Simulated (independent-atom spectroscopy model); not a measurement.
**X-ray reflectivity of Cu / GaN**

Model calculation of the specular X-ray reflectivity by Parratt recursion with Névot-Croce roughness and Henke factors; no beam divergence or background; θ is the grazing angle of incidence, not 2θ. Photon energy 8047.8 eV; layers from the top.

| layer | density (g/cm³) | thickness (nm) | roughness of its top (nm) |
| --- | --- | --- | --- |
| Cu | 8.88 | 5.6 | 0.7 |
| GaN | 6.15 | substrate | 0.17 |

| θ (°) | log₁₀ R |
| --- | --- |
| 0.1 | -0.01 |
| 0.15 | -0.01 |
| 0.2 | -0.01 |
| 0.25 | -0.02 |
| 0.3 | -0.03 |
| 0.35 | -0.24 |
| 0.4 | -0.56 |
| 0.45 | -0.80 |
| 0.5 | -1.04 |
| 0.55 | -1.28 |
| 0.6 | -1.53 |
| 0.65 | -1.80 |
| 0.7 | -2.10 |
| 0.75 | -2.42 |
| 0.8 | -2.77 |
| 0.85 | -3.11 |
| 0.9 | -3.31 |
| 0.95 | -3.32 |
| 1 | -3.26 |
| 1.05 | -3.21 |
| 1.1 | -3.20 |
| 1.15 | -3.22 |
| 1.2 | -3.29 |
| 1.25 | -3.38 |
| 1.3 | -3.51 |
| 1.35 | -3.67 |
| 1.4 | -3.88 |
| 1.45 | -4.14 |
| 1.5 | -4.49 |
| 1.55 | -4.99 |
| 1.6 | -5.97 |
| 1.65 | -6.20 |
| 1.7 | -5.32 |
| 1.75 | -4.98 |
| 1.8 | -4.81 |
| 1.85 | -4.73 |
| 1.9 | -4.71 |
| 1.95 | -4.73 |
| 2 | -4.78 |
| 2.05 | -4.87 |
| 2.1 | -4.99 |
| 2.15 | -5.13 |
| 2.2 | -5.29 |
| 2.25 | -5.47 |
| 2.3 | -5.63 |
| 2.35 | -5.74 |
| 2.4 | -5.78 |
| 2.45 | -5.77 |
| 2.5 | -5.74 |
| 2.55 | -5.70 |

The reflectivity stays below one half from 0.4° on. Away from its ends the grid shows 3 minima deeper than 0.02 in log₁₀ R, and log₁₀ R is -5.7 at 2.55°.
